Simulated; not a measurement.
Ta₂F₂N:
```yaml
crystal:
  lattice:
    - [2.83839, 0.00000, 0.00000]
    - [-1.41919, 2.45811, 0.00000]
    - [0.00000, 0.00000, 38.00000]
  atoms:
    - { symbol: F, position: [0.33333, 0.66667, 0.42132] }
    - { symbol: Ta, position: [0.66667, 0.33333, 0.46121] }
    - { symbol: N, position: [0.00000, 0.00000, 0.50000] }
    - { symbol: Ta, position: [0.33333, 0.66667, 0.53879] }
    - { symbol: F, position: [0.66667, 0.33333, 0.57868] }
```
Free-standing layer in the xy plane with vacuum along z and no interaction between images.

Relaxed with r²SCAN+D4.

**Question.** All from r²SCAN+D4 (plane waves, PAW), unless another level is named. Give the electronic character.

**Answer.** metallic.

**Question.** Give the gap with spin–orbit coupling.

**Answer.** none.

**Question.** Next, the work function?

**Answer.** 4.94 eV.

Space group P-3m1 (M2XT2 MXene (fcc sites)-type). The layer was typed in or built on a layer type; whether it exists free-standing was not checked. The cell was relaxed with r²SCAN+D4 under the symmetry of its start; its stability against distortions is not shown here. The workflow began spin-polarised and lost its moments. Spin–orbit coupling is left out wherever it is not named.

Potentials: the later of the program's two PAW sets.
